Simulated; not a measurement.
Input and command of a calculation (plane waves; scalar-relativistic PAW potentials unless the input names others):

```yaml
crystal:
  lattice:
    - [3.8492788677, 0.0, 0.0]
    - [-1.9246394338, 3.3335732857, 0.0]
    - [0.0, 0.0, 15.9000322127]
  atoms:
    - { symbol: Si, position: [0.3335451697, 0.6664548303, 0.0285962069], spin: 2.0 }
    - { symbol: Si, position: [0.0002204482, 0.9997795518, 0.0776307851] }
    - { symbol: Si, position: [0.000301726, 0.999698274, 0.2259943251] }
    - { symbol: Si, position: [-0.3330260082, 1.3330260082, 0.2753598249] }
    - { symbol: Si, position: [-0.3329390448, 1.3329390448, 0.4237231555] }
    - { symbol: Si, position: [-0.6662635529, 1.6662635529, 0.4727572052] }
    - { symbol: Si, position: [-0.6664720733, 1.6664720733, 0.6213725633] }
    - { symbol: Co, position: [-0.9998140997, 0.9998140997, 0.6621764526] }
    - { symbol: Si, position: [-0.3331438542, 1.3331438542, 0.697060727] }
    - { symbol: Si, position: [-0.9995973549, 1.9995973549, 0.8042937526] }
    - { symbol: Co, position: [-1.332927612, 1.332927612, 0.8391780174] }
    - { symbol: Si, position: [-0.666268739, 1.666268739, 0.8799808715] }
basis:
  ecutwfc: 500
kpoints:
  mp_grid: { grid: [9, 9, 2] }
hamiltonian:
  xc: r2scan
scf:
  occupations: { method: gaussian, width: 0.1 }
  max_iter: 50
output:
  forces: true
  eigenvalues: true
  stress: true
```

```bash
dft run input.yaml --threads 8 --pin off --max-ram 20480MiB --backend cpu --events-out ev --progress --plain --runs-dir out
```

Problem. What will the program do with this input?

Solution. The program refuses it, because of a moment without spin polarisation (crystal.atoms[0].spin: not typed → 2.0). Without that key it is accepted.

Abridged log:
```
Error: inconsistent input (magnetization.spin_polarized): false but per-atom `spin:`, `per_species`, `initial_magnetization`, `magnetic_field`, or `spin_locking` is set
```